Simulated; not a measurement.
Input:

Starting cell, FeCo (CsCl type):

```xyz
2
Lattice="2.8387 0.0000 0.0000 0.0000 2.8387 0.0000 0.0000 0.0000 2.8387" Properties=species:S:1:pos:R:3 pbc="T T T"
Fe     0.0000     0.0000     0.0000
Co     1.4193     1.4193     1.4193
```

In each cell atom 2 (Co, nearest neighbour Fe at 2.458 Å; its periodic images, 2.8 Å or more away, move with it) moves by s·(0.000, 0.000, 1.000) (along Cartesian z), the rest being held.

Level of theory: r2SCAN (plane waves to 500 eV, PAW, scalar-relativistic). k mesh 13×13×13 (Γ-centred), Fermi-Dirac smearing 0.05 eV. E stands for the smeared free energy. With partly filled bands, energies and forces of such displacements shift with the k mesh and the smearing. On this mesh the relaxed cell isn't quite at rest: it carries a pressure of 0.1 GPa (compression positive) at the zero of the scan. FeCo was relaxed with its symmetry unable to fall. Relaxed FeCo ends ferromagnetic. Other magnetic orders were not checked, so this need not be the ground state. The zero of ΔE is the undisplaced structure.

The scan covers s from -0.250 to 0.250 Å in 11 points.

Task: Is this a single well or a double well?

Result: A single well with its minimum at or next to zero displacement.

Task: Is the energy the same for equal positive and negative displacements?

Result: Even: the same for both signs. With its periodic images moving along, the atom's site symmetry in this cell is m-3m.

Task: What is the force constant k = d²E/ds² of this move at s = 0?

Result: 8.29 eV/Å².

(A displaced cell: forces are minus the slopes of the energy, force constants its curvatures, and phonons follow from these.)
